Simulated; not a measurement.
An input:

Input:
```yaml
crystal:
  lattice:
    - [0.0, 2.6508260533, 2.6508260533]
    - [2.6508260533, 0.0, 2.6508260533]
    - [2.6508260533, 2.6508260533, 0.0]
  atoms:
    - { symbol: Be, position: [0.0, 0.0, 0.0] }
    - { symbol: Te, position: [0.5, 0.5, 0.5] }
kpoints:
  mp_grid: { grid: [13, 13, 13] }
  band_path:
    path:
      - [[0.0, 0.0, 0.0], [0.5, 0.0, 0.5], [0.625, 0.25, 0.625]]  # Γ-X-U
      - [[0.375, 0.375, 0.75], [0.0, 0.0, 0.0], [0.5, 0.5, 0.5], [0.5, 0.25, 0.75], [0.5, 0.0, 0.5]]  # K-Γ-L-W-X
    npoints: 18
basis: { xc_grid: 2 }
hamiltonian:
  xc: pbesol
  pseudopotentials: { paw: { folder: ./paw }, kind: paw }
scf:
  n_extra_bands: 8
  convergence: { dr2_threshold: 0.0000000001 }
  occupations: { method: gaussian, width: 0.05 }
checkpoint: { write: metal.run }
output:
  forces: true
  stress: true
  eigenvalues: true
  cutoff_correction: 700 eV
  dos:
    e_range: [-15.0, 12.0]
    de: 0.05
    nscf_kmesh: { grid: [20, 20, 20] }
    projected: { site_lists: { cell: [Be, Te] } }
```

### Question
How many symmetry operations and irreducible k-points will the run report?

### Answer
48 operations, 84 of 2197 k-points.

### Question
With a cutoff of 420 eV, how many plane waves at Γ?

### Answer
725.

It took very roughly 12 core-seconds on shared server cores.

Space group Fm-3m (rock salt). The start of the workflow was typed in or built on a structure type; neither database checked (COD, Materials Project) lists it. COD files the formula under space group No. 216, so this cell is another polymorph or a model. Whether it is the stable phase at ambient conditions was not checked. Symmetry was held in the PBEsol relaxation. At this level the phase is dynamically unstable (imaginary phonons). Scalar-relativistic: spin–orbit coupling is off unless named, which matters more the heavier the elements.

Potentials: the earlier of the program's two PAW sets. The files were generated under PBE; for other functionals the program regenerates the frozen cores, and for LDA and PBEsol the local potential too.

The program is a plane-wave DFT code.
